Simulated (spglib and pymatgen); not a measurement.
```cif
data_Ca3OSn
_chemical_formula_sum 'Ca3 Sn1 O1'
_space_group_name_H-M_alt 'Pm-3m'
_space_group_IT_number 221
_space_group_name_Hall '-P 4 2 3'
_cell_length_a 4.82649
_cell_length_b 4.82649
_cell_length_c 4.82649
_cell_angle_alpha 90.000
_cell_angle_beta 90.000
_cell_angle_gamma 90.000
loop_
_atom_site_label
_atom_site_type_symbol
_atom_site_symmetry_multiplicity
_atom_site_Wyckoff_symbol
_atom_site_fract_x
_atom_site_fract_y
_atom_site_fract_z
_atom_site_occupancy
Ca1 Ca 3 c 0.00000 0.50000 0.50000 1
Sn1 Sn 1 a 0.00000 0.00000 0.00000 1
O1 O 1 b 0.50000 0.50000 0.50000 1
```

Task: Describe the stacking of atomic layers parallel to (110) and the surface mesh of an ideal cut.

Result: Surface mesh 4.826 Å × 6.826 Å, angle 90.0°, area 32.94 Å². The stacking repeats (up to a lateral shift) every 3.413 Å. Layers (atoms within 0.1 Å grouped), per mesh:

```csv
layer,height (Å),atoms,gap to next (Å)
1,0.00,Ca2,1.71
2,1.71,Ca O Sn,1.71
```

Structure: Materials Project mp-29241, relaxed with DFT. (spglib and pymatgen; tolerance 0.01 Å.)
